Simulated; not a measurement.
CoO:
```
CoO
1.0
    0.00000     2.10125     2.10125
    2.10125     0.00000     2.10125
    2.10125     2.10125     0.00000
Co O
1 1
Direct
  0.00000   0.00000   0.00000
  0.50000   0.50000   0.50000
```
Starting moments (μB, in the order of the atoms Co O): 2.7 0.4.

Relaxed with HSE06 in a plane-wave PAW code. Indices refer to the conventional cell of Fm-3m, a = b = c = 4.2025 Å, α = β = γ = 90.00°.

Problem. Simulate the powder diffraction pattern (neutron, λ = 1.5401 Å; lines above 1 %) up to 2θ = 90°.

Solution. Simulated powder pattern, neutron, λ = 1.5401 Å (kinematic, ideal powder, no thermal factors, coherent nuclear scattering alone, magnetic scattering left out; the 30 strongest lines at most, above 1 %, up to 2θ = 90°):

```json
[
 {"2θ (°)": "37.01", "d (Å)": "2.426", "I/Imax (%)": "26", "hkl": "(111)"},
 {"2θ (°)": "43.00", "d (Å)": "2.101", "I/Imax (%)": "92", "hkl": "(200)"},
 {"2θ (°)": "62.43", "d (Å)": "1.486", "I/Imax (%)": "100", "hkl": "(220)"},
 {"2θ (°)": "74.85", "d (Å)": "1.267", "I/Imax (%)": "25", "hkl": "(311)"},
 {"2θ (°)": "78.80", "d (Å)": "1.213", "I/Imax (%)": "49", "hkl": "(222)"}
]
```

Symmetry was held in the HSE06 relaxation. Magnetic state: ferromagnetic, the only order run, not a proven ground state. The cell computed holds one magnetic atom, so no antiferromagnetic order was within reach. Textbook magnetic order: antiferromagnetic. Other orbital occupations within this spin state were not tried. The hybrid run found no gap on a 10 × 10 × 10 k-mesh, whereas real CoO is an insulator.

Potentials: the later of the program's two PAW sets.
